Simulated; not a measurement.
Input:

Starting cell, CaF2 (fluorite):

```yaml
crystal:
  lattice:
    - [0.00000, 2.75548, 2.75548]
    - [2.75548, 0.00000, 2.75548]
    - [2.75548, 2.75548, 0.00000]
  atoms:
    - { symbol: Ca, position: [0.00000, 0.00000, 0.00000] }
    - { symbol: F, position: [0.75000, 0.75000, 0.75000] }
    - { symbol: F, position: [0.25000, 0.25000, 0.25000] }
```

The atoms are displaced by Q × the pattern below (from a DFPT mode at Γ, largest move 1; Q in Å), at fixed cell. It is one choice among 3 degenerate patterns.

```
atom      x      y       z
----  -----  -----  ------
Ca1   0.000  0.000   0.948
F2    0.000  0.000  -1.000
F3    0.000  0.000  -1.000
```

Method: PBE (plane waves to 420 eV, PAW, scalar-relativistic). k mesh 8×8×8 (Γ-centred), Fermi-Dirac smearing 0.05 eV. The energy includes the smearing's −TS. CaF2 was relaxed with its symmetry unable to fall. The relaxation of CaF2 began in Pca2_1 and ended in this group. The zero of ΔE is the undisplaced structure.

The scan covers Q from -0.180 to 0.180 Å in 13 points.

Q: Which space group does the distorted structure have?

A: I4mm (No. 107), lowered from Fm-3m.

Q: Is the energy the same for equal positive and negative displacements?

A: Even: the same for both signs.

Q: Is this a single well or a double well?

A: A single well with its minimum at or next to zero displacement.

Q: What is the energy change at Q = 0.180 Å?

A: 238.0 meV/cell.

Q: What harmonic wavenumber does the curvature at Q = 0 give?

A: 228 cm⁻¹.

(A displaced cell: forces are minus the slopes of the energy, force constants its curvatures, and phonons follow from these.)
